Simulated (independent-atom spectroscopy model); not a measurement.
**Data sheet for ZrP₂ from an independent-atom model**

Density 5.079 g/cm³ (from a cell in the Crystallography Open Database); formula mass 153 g/mol; mass fractions Zr 59.6 %, P 40.4 %.

**Photoelectron survey.** Peak areas are calculated for a homogeneous solid (computed cross sections, dipole angular factors, TPP-2M paths, tabulated binding energies of the elements, no chemical shifts). The TPP-2M gap parameter is set to 0, which shortens the paths if the solid is an insulator. The tabulated P 2p energy lies about 5 eV above that of elemental phosphorus, near the values of phosphates. At this photon energy non-dipole terms are ignored and TPP-2M is extrapolated. Listed are full shells bound by more than 14 eV, with kinetic energy above 150 eV and area above 1 % of the strongest (a doublet is listed only if both partners pass the cuts on binding and kinetic energy, and then whole if its stronger partner passes 1 %); Auger lines and the 2s levels of N, O and F are left out, and shallow levels are bands in real solids.

Conditions: photon energy 9251.7 eV, 45° between source and analyser.

Peaks as binding energy (eV) (assignment, relative intensity): 27.1 (Zr 4p3/2, 2.6), 28.5 (Zr 4p1/2, 1.5), 50.6 (Zr 4s, 3.3), 135.3 (P 2p3/2, 1.2), 136.2 (P 2p1/2, 0.61), 178.8 (Zr 3d5/2, 2.4), 181.1 (Zr 3d3/2, 1.7), 189.3 (P 2s, 7.9), 329.8 (Zr 3p3/2, 18.6), 343.5 (Zr 3p1/2, 10.6), 430.3 (Zr 3s, 19.5), 2145.5 (P 1s, 97.9), 2223.0 (Zr 2p3/2, 100.0), 2307.0 (Zr 2p1/2, 56.4), 2532.0 (Zr 2s, 88.9).

**Core-loss edges.** Simulated for a thin specimen: atoms × partial cross section (first Born approximation, Dirac-Hartree-Slater continuum), single scattering, no white lines or giant resonances. The tabulated P 2p energy lies about 5 eV above that of elemental phosphorus, near the values of phosphates. Listed are K, p, d and f edges from 35 to 3200 eV; where a pair is split by more than 0.35 of the window only the lower edge is given, and overlap of windows is ignored.

Conditions: 80 keV beam, collection semi-angle 20 mrad, window 50 eV.

| edge (eV) | assignment | relative intensity | cross section (b) |
| --- | --- | --- | --- |
| 135 | P L2,3 | 100.0 | 66300 |
| 179 | Zr M4,5 | 19.6 | 26000 |
| 330 | Zr M2,3 | 2.6 | 3430 |
| 2146 | P K | 0.039 | 25.8 |
| 2223 | Zr L3 | 0.038 | 50.4 |

**X-ray fluorescence.** Simulated primary fluorescence of a thick homogeneous sample (Sherman equation, xraylib cascade cross sections); no secondary enhancement or detector response. Only a fixed set of main lines is modelled (Kα, Kβ; from Sc Lℓ, Lη, Lα, Lβ1-4,6,15, Lγ1-3; from Gd Mα and Mβ, which are rough), and Siegbahn partners within 80 eV are merged at their weighted mean. Lines under 1 keV or 0.3 % are left out.

Conditions: 30 keV photons, incidence 90°, take-off 30° from the surface.

```csv
energy (keV),assignment,relative intensity,depth (μm)
15.691,Zr Kα2,51.7,39
15.775,Zr Kα1,100.0,40
17.662,"Zr Kβ1,3",30.5,49
17.969,Zr Kβ2,4.5,50
```

The depth is the 1/e sampling depth of each line in this geometry.

**X-ray optical constants.** Calculated from Henke scattering factors for independent atoms, n = 1 − δ + iβ; rough below about 100 eV and near edges. The attenuation length counts photoabsorption alone, and no critical angle is given where β exceeds 0.3 δ.

| hν (eV) | δ | β | attenuation length (μm) | critical angle (°) |
| --- | --- | --- | --- | --- |
| 57.6 | 1.049e-01 | 2.341e-02 | 0.0732 | 26.2 |
| 115 | 1.510e-02 | 2.568e-03 | 0.334 | 9.96 |
| 277 | 5.362e-03 | 6.054e-03 | 0.0588 | – |
| 524.9 | 2.720e-03 | 1.375e-03 | 0.137 | – |
| 676.8 | 1.783e-03 | 6.227e-04 | 0.234 | – |
| 5300 | 3.479e-05 | 3.216e-06 | 5.79 | 0.478 |
| 6930.3 | 2.027e-05 | 1.178e-06 | 12.1 | 0.365 |
| 8047.8 | 1.497e-05 | 6.700e-07 | 18.3 | 0.313 |
| 22162.9 | 1.952e-06 | 7.890e-08 | 56.4 | 0.113 |

The total electron density is 1.40 per Å³.
